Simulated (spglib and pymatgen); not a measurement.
# TlF: one structure

```
TlF
1.0
    6.13598     0.00000     0.00000
    0.00000     5.56128     0.00000
    0.00000     0.00000     5.04399
Tl F
4 4
Direct
  0.25607   0.51101   0.25000
  0.74393   0.48899   0.75000
  0.25607   0.98899   0.75000
  0.74393   0.01101   0.25000
  0.86288   0.57920   0.25000
  0.13712   0.42080   0.75000
  0.86288   0.92080   0.75000
  0.13712   0.07920   0.25000
```

Compute the reciprocal basis b1, b2, b3 (a_i·b_j = 2π δ_ij).

rows in 1/Å:
```
1.0240  0.0000  0.0000
0.0000  1.1298  0.0000
0.0000  0.0000  1.2457
```

Zone volume 1.441 Å⁻³.

How many irreducible k-points remain of a Γ-centred 4×4×5 mesh, with time reversal?

27 of 80.

Structure: Materials Project mp-720, relaxed with DFT. Analysis: spglib and pymatgen, 0.01 Å.
